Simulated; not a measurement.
Relaxed-ion elastic tensor of AgI (zinc blende, F-43m) in GPa (Voigt order), PBEsol in a plane-wave PAW code; density 5.81 g/cm³, 33.54 Å³ per atom.

```json
[
 {"": "1", "1": "38.9", "2": "31.9", "3": "31.9", "4": "0.0", "5": "0.0", "6": "0.0"},
 {"": "2", "1": "31.9", "2": "38.9", "3": "31.9", "4": "0.0", "5": "0.0", "6": "0.0"},
 {"": "3", "1": "31.9", "2": "31.9", "3": "38.9", "4": "0.0", "5": "0.0", "6": "0.0"},
 {"": "4", "1": "0.0", "2": "0.0", "3": "0.0", "4": "9.9", "5": "0.0", "6": "0.0"},
 {"": "5", "1": "0.0", "2": "0.0", "3": "0.0", "4": "0.0", "5": "9.9", "6": "0.0"},
 {"": "6", "1": "0.0", "2": "0.0", "3": "0.0", "4": "0.0", "5": "0.0", "6": "9.9"}
]
```

**Question.** Is the crystal mechanically stable?

**Answer.** Yes: the smallest eigenvalue of C is 7.0 GPa.

**Question.** Work out the Voigt, Reuss and Hill averages.

**Answer.** K_V = 34.2, K_R = 34.2, K_H = 34.2; G_V = 7.3, G_R = 5.7, G_H = 6.5 GPa.

**Question.** Give Young's modulus, Poisson's ratio, Pugh's ratio and the universal anisotropy index.

**Answer.** E = 9KG/(3K + G) = 18.3 GPa; ν = 0.41; K/G = 5.27 (ductile by the Pugh limit of 1.75); A_U = 5G_V/G_R + K_V/K_R − 6 = 1.42.

**Question.** Estimate the sound speeds and the Debye temperature.

**Answer.** v_l = √((K + 4G/3)/ρ) = 2720 m/s, v_t = √(G/ρ) = 1060 m/s, mean 1200 m/s; Θ = (h/k)(3n/4πV)^(1/3) v_m = 111 K.

**Question.** Give the Zener ratio and Young's modulus along [100], [110] and [111].

**Answer.** A = 2C44/(C11 − C12) = 2.83; 1/E = S11 − 2(S11 − S12 − S44/2)Γ with Γ = 0, 1/4, 1/3 gives 10.1, 19.0, 27.0 GPa.

**Question.** Solve the Christoffel equation for the three sound speeds along [100], [110], [111].

**Answer.** Eigenvalues of C_ijkl n_j n_l equal ρv² (piezoelectric stiffening left out). In km/s, slowest first: [100] 1.30, 1.30, 2.59; [110] 0.77, 1.30, 2.79; [111] 0.98, 0.98, 2.86.

The PBEsol relaxation kept the symmetry of its start. No spin polarisation was allowed. Spin–orbit coupling is left out wherever it is not named.

Potentials: the earlier of the program's two PAW sets. The files were generated under PBE; for other functionals the program regenerates the frozen cores, and for LDA and PBEsol the local potential too.
